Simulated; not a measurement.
TiPbO3 (tetragonal-perovskite type, space group P4mm)

```yaml
crystal:
  lattice:
    - [3.83823, 0.00000, 0.00000]
    - [0.00000, 3.83823, 0.00000]
    - [0.00000, 0.00000, 4.78543]
  atoms:
    - { symbol: Ti, position: [0.50000, 0.50000, 0.48123] }
    - { symbol: Pb, position: [0.00000, 0.00000, 0.04021] }
    - { symbol: O, position: [0.50000, 0.50000, 0.84479] }
    - { symbol: O, position: [0.50000, 0.00000, 0.36989] }
    - { symbol: O, position: [0.00000, 0.50000, 0.36989] }
```

In this cell atom 4 (O, nearest neighbour Ti at 1.992 Å; its periodic images, 3.8 Å or more away, move with it) is moved by s along Cartesian x, unit vector (1.000, 0.000, 0.000); all other atoms and the cell stay fixed.

Calculation: PBE (plane waves to 420 eV, PAW, scalar-relativistic). k mesh 7×7×6 (Γ-centred), Fermi-Dirac smearing 0.05 eV. E stands for the smeared free energy. Spin-orbit coupling is left out, though Pb is heavy. The PAW data are the program's earlier set. TiPbO3 is run without spin polarisation. TiPbO3 was relaxed with its symmetry unable to fall. The zero of ΔE is the undisplaced structure.

```tsv
s (Å)	ΔE (meV/cell)
-0.600	1269
-0.480	773
-0.360	416
-0.240	withheld
-0.120	44
0.000	0
0.120	44
0.240	withheld
0.360	416
0.480	773
0.600	1269
```

Q: Fit an even polynomial form (powers 2, 4) to the given rows and predict ΔE at s = -0.240.

A: Least squares on the 9 given rows: ΔE = (3042)·s² + (1344)·s⁴, in meV/cell with s in Å; root-mean-square residual 0.6 meV/cell. At -0.240 the fit gives 180 meV/cell; the calculation gives 179 meV/cell, so the interpolation is off by 1 (+0.6 %). The quadratic term alone would give 175 meV/cell.

(A displaced cell: forces are minus the slopes of the energy, force constants its curvatures, and phonons follow from these.)
